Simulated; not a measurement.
Unnamed-code input:

Unnamed-code input:
```yaml
crystal:
  lattice:
    - [0.0, 3.2852817764, 3.2852817764]
    - [3.2852817764, 0.0, 3.2852817764]
    - [3.2852817764, 3.2852817764, 0.0]
  atoms:
    - { symbol: Li, position: [0.25, 0.25, 0.25] }
    - { symbol: Li, position: [0.75, 0.75, 0.75] }
    - { symbol: Li, position: [0.5, 0.5, 0.5] }
    - { symbol: Sn, position: [0.0, 0.0, 0.0] }
kpoints:
  mp_grid: { grid: [11, 11, 11] }
  band_path:
    path:
      - [[0.0, 0.0, 0.0], [0.5, 0.0, 0.5], [0.625, 0.25, 0.625]]  # Γ-X-U
      - [[0.375, 0.375, 0.75], [0.0, 0.0, 0.0], [0.5, 0.5, 0.5], [0.5, 0.25, 0.75], [0.5, 0.0, 0.5]]  # K-Γ-L-W-X
    npoints: 18
hamiltonian:
  xc: r2scan
  pseudopotentials: { kind: paw }
scf:
  n_extra_bands: 8
  convergence: { dr2_threshold: 0.0000000001 }
  occupations: { method: gaussian, width: 0.1 }
checkpoint: { write: metal.run }
output:
  forces: true
  stress: true
  eigenvalues: true
  cutoff_correction: 700 eV
  dos:
    e_range: [-15.0, 12.0]
    de: 0.05
    nscf_kmesh: { grid: [16, 16, 16] }
    projected: { site_lists: { cell: [Li, Sn] } }
```

Output (shortened):

```
Pseudopotentials: kind: paw
Pseudopotential: Li, paw, valence charge 3
Pseudopotential: Sn, paw, valence charge 14
Functional definition: r2SCAN
Crystal: 4 atoms, lattice volume = 70.917 Å³
Basis set: ecut = 500 eV, 1807 PW (Γ), exchange–correlation on 144×144×144 points (64 copies of the dense FFT grid, shifted against one another)
Bands: 20, of which v1, the nominal top of the filled ones, is band 12 counted from 1 (11 counted from 0)
Symmetry: 48 space group operations
Space group: Fm-3m (ITA 225), of the structure as read, at distance tolerance 4.1e-5 Å
k-points: 56 of 1331
PAW frozen core: Sn, regenerated for the run's functional
Initial wavefunctions: pseudopotential atomic-orbital guess
Eigensolver: davidson
Functional: x = r2scan, c = r2scan; τ floored in thin density (d = 2e-4 eV/Å³)
SCF iter   1: F=—  HF=-6655.673124 eV  |F-HF|=—  |Δ(HF+E_count)|=         —  Δρ=3.65e-3  dr2=9.11e-3  dr2_τ=4.36e-3  ethr=1.77e-3  ⟨swp⟩=5.7  Hψ=5548  notcnv=0  defer=15
all-band conjugate gradients solve this SCF's bands
preconditioner: auto → Kerker (q_TF=auto, 2.261 Å⁻¹)
SCF iter   2: F=—  HF=-6655.701139 eV  |F-HF|=—  |Δ(HF+E_count)|=   2.80e-2  Δρ=2.05e-3  dr2=3.17e-3  dr2_τ=3.80e-5  ethr=3.96e-5  ⟨swp⟩=2.0  Hψ=2559  notcnv=0  defer=129
SCF iter   3: F=—  HF=-6655.702128 eV  |F-HF|=—  |Δ(HF+E_count)|=   9.90e-4  Δρ=7.43e-4  dr2=8.76e-4  dr2_τ=8.62e-6  ethr=1.38e-5  ⟨swp⟩=2.0  Hψ=1176  notcnv=0  defer=129
SCF iter   4: F=—  HF=-6655.702110 eV  |F-HF|=—  |Δ(HF+E_count)|=   1.88e-5  Δρ=2.55e-4  dr2=9.65e-5  dr2_τ=3.85e-7  ethr=3.81e-6  ⟨swp⟩=2.0  Hψ=1178  notcnv=0  defer=129
SCF iter   5: F=—  HF=-6655.702107 eV  |F-HF|=—  |Δ(HF+E_count)|=   2.79e-6  Δρ=4.82e-5  dr2=3.84e-6  dr2_τ=3.46e-8  ethr=4.20e-7  ⟨swp⟩=2.0  Hψ=1164  notcnv=0  defer=129
SCF iter   6: F=—  HF=-6655.702112 eV  |F-HF|=—  |Δ(HF+E_count)|=   5.53e-6  Δρ=2.18e-5  dr2=7.91e-7  dr2_τ=2.79e-9  ethr=1.67e-8  ⟨swp⟩=2.0  Hψ=1209  notcnv=0  defer=129
SCF iter   7: F=—  HF=-6655.702113 eV  |F-HF|=—  |Δ(HF+E_count)|=   5.90e-7  Δρ=4.79e-6  dr2=3.21e-8  dr2_τ=2.98e-10  ethr=3.44e-9  ⟨swp⟩=2.0  Hψ=1330  notcnv=0  defer=129
SCF iter   8: F=—  HF=-6655.702113 eV  |F-HF|=—  |Δ(HF+E_count)|=   3.77e-9  Δρ=8.36e-7  dr2=4.32e-10  dr2_τ=1.22e-11  ethr=1.40e-10  ⟨swp⟩=2.1  Hψ=1254  notcnv=0  defer=129
SCF iter   9: F=-6655.702113 eV  HF=-6655.702113 eV  |F-HF|=9.09e-12  |Δ(HF+E_count)|=  1.69e-10  Δρ=1.75e-7  dr2=3.01e-11  dr2_τ=1.38e-13  ethr=1.00e-12  ⟨swp⟩=9.4  Hψ=4554  notcnv=0
SCF 1 converged in 9 iterations: F = -6655.702113 eV  dr2 = 3.01e-11
NSCF: frozen V_eff on 110 k-points
NSCF: frozen V_eff on 145 k-points
SCF converged after 9 iterations
Free energy (F): -6655.702113 eV
Harris-Foulkes:  -6655.702113 eV  (|F-HF|=9.09e-12)
Internal energy: -6655.695214 eV  (E = F + TS)
E sigma→0 (E₀):  -6655.698664 eV
Entropy (-TS):   -0.006899 eV (-1.725 meV/atom)
Estimated correction to a cutoff of 700 eV: -0.001091 eV
Fermi energy:    5.019509 eV
--- Per-component energies (eV) ---
  E_band       = -403.909198
  E_kinetic    = 253.308448
  E_local      = -1477.214179  (includes V_loc(G=0)·N_el)
  E_nonlocal   = -132.433810
  E_hartree    = 753.014355
  E_xc         = -405.454006
  E_vxc        = -148.863445  (∫ρ·V_xc dr)
  E_paw        = -4226.249683  (= ΣΔE_a)
  E_vpaw       = -414.219830  (= ΣTr[D̂ρ^β])
  E_aug_tail   = -0.000295  (compensation charges beyond the density's cutoff)
  E_vtau       = 9.485454  (kinetic-family band-sum trace: ∫τ·v_τ [+ j·A + Jᵃ·Aᵃ] dr)
  E_ewald      = -1421.401363
  E_core_change = 0.735320  (= ΣΔE_core)
  E_smearing   = -0.006899  (= −TS)
  E_closure    =  0.000000  (closes the sum)
  Σ components = -6655.702113   (vs F -6655.702113, Δ=0.00e0)
  [band-id]    e_kinetic+e_local+e_nonlocal+2·e_hartree+e_vxc+e_vpaw+e_augmentation_tail+e_vtau = -403.908947   (vs E_band -403.909198, Δ=2.51e-4)
--- Forces (eV/Å), atoms counted from 1 ---
  atom   1  Li     0.00000000     0.00000000     0.00000000
  atom   2  Li     0.00000000     0.00000000     0.00000000
  atom   3  Li     0.00000000     0.00000000     0.00000000
  atom   4  Sn     0.00000000     0.00000000     0.00000000
  max |Σ_I F_I| component: 4.63e-17 eV/Å
--- Stress (GPa, compression-positive) ---
       -0.003837       0.000000       0.000000
        0.000000      -0.003837       0.000000
        0.000000       0.000000      -0.003837
  P = ⅓ Tr σ = -0.0038 GPa (-0.038 kbar)
  The stress holds the Pulay correction. Without it, at fixed plane waves, as pw.x and ABINIT print it: P = -0.0082 GPa
  The stress includes an estimate of the error left by incomplete SCF convergence (largest component -0.0001 GPa).
--- Band table (eV; the first three rows and the last of 56) ---
  k-point 0: bands = ["-42.9174", "-42.2763", "-42.2674", "-16.2080", "-16.2080", "-16.2080", "-16.1864", "-16.1864", "-3.1473", "6.3073", "6.3073", "6.3073", "8.7401", "8.7401", "8.7401", "9.2854", "11.0277", "11.0277", "11.0277", "13.1496"]
  k-point 1: bands = ["-42.9173", "-42.2761", "-42.2676", "-16.2076", "-16.2076", "-16.2076", "-16.1864", "-16.1864", "-3.0882", "5.5567", "6.1864", "6.1864", "8.9390", "8.9584", "8.9584", "9.9160", "10.5952", "10.5952", "11.1432", "13.8385"]
  k-point 2: bands = ["-42.9172", "-42.2756", "-42.2681", "-16.2066", "-16.2065", "-16.2065", "-16.1864", "-16.1864", "-2.9170", "4.3180", "5.9407", "5.9407", "8.9013", "9.1517", "9.1517", "10.3224", "10.3224", "11.1439", "11.7276", "15.2231"]
  k-point 55: bands = ["-42.9167", "-42.2722", "-42.2718", "-16.2036", "-16.2021", "-16.1980", "-16.1882", "-16.1844", "-1.6786", "2.7133", "2.7169", "3.4100", "8.6974", "9.8357", "10.8534", "11.3269", "14.0823", "14.4425", "15.4622", "16.1862"]
  band table: 20 of 20 bands, residual norms ≤ 1.0e-3 eV
```

Cost: around 40 core-seconds (rough) on shared cores.

The first step of the workflow began from a Materials Project structure, measured or hypothetical; the Crystallography Open Database copy checked does not list it. With Li and Sn taken as one species the cell has the higher symmetry Im-3m, so it may be an ordered model of a mixed-site phase. Its standing as an ambient phase is unchecked. Symmetry was held in the r²SCAN relaxation; its stability against distortions is not shown here. Spin–orbit coupling is left out wherever it is not named.

Potentials: the later of the program's two PAW sets.

The unnamed code is a plane-wave DFT program.
